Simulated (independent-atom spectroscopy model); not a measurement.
**X-ray reflectivity of La₂O₃ / Bi₂Se₃ / SrTiO₃ / GaN**

Simulated: specular X-ray reflectivity by Parratt recursion with Névot-Croce roughness and Henke factors; no beam divergence or background; θ is the grazing angle of incidence, not 2θ. Photon energy 8047.8 eV; layers from the top.

| layer | density (g/cm³) | thickness (nm) | roughness of its top (nm) |
| --- | --- | --- | --- |
| La₂O₃ | 6.17 | 11.2 | 0.1 |
| Bi₂Se₃ | 6.71 | 15.2 | 0.27 |
| SrTiO₃ | 4.58 | 20.8 | 0.29 |
| GaN | 6.15 | substrate | 0.23 |

```
θ (°)  log₁₀ R
 0.07    -0.03
 0.09    -0.04
 0.11    -0.04
 0.13    -0.05
 0.15    -0.06
 0.17    -0.07
 0.19    -0.09
 0.21    -0.10
 0.23    -0.12
 0.25    -0.14
 0.27    -0.17
 0.29    -0.22
 0.31    -0.30
 0.33    -0.43
 0.35    -0.76
 0.37    -0.96
 0.39    -1.16
 0.41    -1.03
 0.43    -1.16
 0.45    -1.54
 0.47    -1.62
 0.49    -1.58
 0.51    -1.72
 0.53    -1.81
 0.55    -1.77
 0.57    -1.90
 0.59    -2.30
 0.61    -2.46
 0.63    -2.17
 0.65    -2.13
 0.67    -2.29
 0.69    -2.39
 0.71    -2.35
 0.73    -2.43
 0.75    -2.70
 0.77    -2.77
 0.79    -2.52
 0.81    -2.43
 0.83    -2.55
 0.85    -2.81
```

The reflectivity stays below one half from 0.33° on. Away from its ends the grid shows 6 minima deeper than 0.02 in log₁₀ R, and log₁₀ R is -2.8 at 0.85°.
